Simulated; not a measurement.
## B5C: balancing the decomposition

These are results of DFT PBE, scalar-relativistic, plane waves, PAW, not measurements. Settings: cutoff 420 eV, Γ-centred meshes spaced at most about 0.3 Å⁻¹, and about 0.25 Å⁻¹ or finer for metals (2π included), Gaussian smearing. No spin polarisation.

Formation energies are uncorrected and refer to the elements' standard structures at the same level.

All energies are static (0 K, no zero-point motion). The reference form of C is held partly by dispersion forces, which this level lacks.

A trial structure of B5C (reached from: CeGe5 type (Immm); relaxed: space group Immm (No. 71), a = 2.959 Å, b = 5.499 Å, c = 5.673 Å) has a formation energy of 0.493 eV/atom. It holds B–B bonds in all directions (shortest 1.74 Å). At its composition the lowest mixture among the elements and 3 reference phases computed alike (others may be missing) consists of these:

| phase | source | ΔE_f (eV/atom) |
| --- | --- | --- |
| B13C2 (R-3m) | Materials Project | -0.071 |
| B4C (Cm) | Materials Project | -0.100 |

Question: Write the balanced decomposition and find its energy per atom, per formula unit and per mole of formula units.

Answer: Balancing B and C gives 5 B5C → B13C2 + 3 B4C. The left side holds 30 atoms, and the products take 15/30 (B13C2) and 15/30 (B4C) of them. The mixture therefore lies at 15/30 × (-0.071) + 15/30 × (-0.100) = -0.086 eV/atom. The reaction energy is -0.086 − (0.493) = -0.579 eV/atom. Times 6 atoms that is -3.474 eV per B5C, and times 96.485 it is -335 kJ per mole of B5C. Decomposition is downhill, so the trial structure is unstable against this mixture.
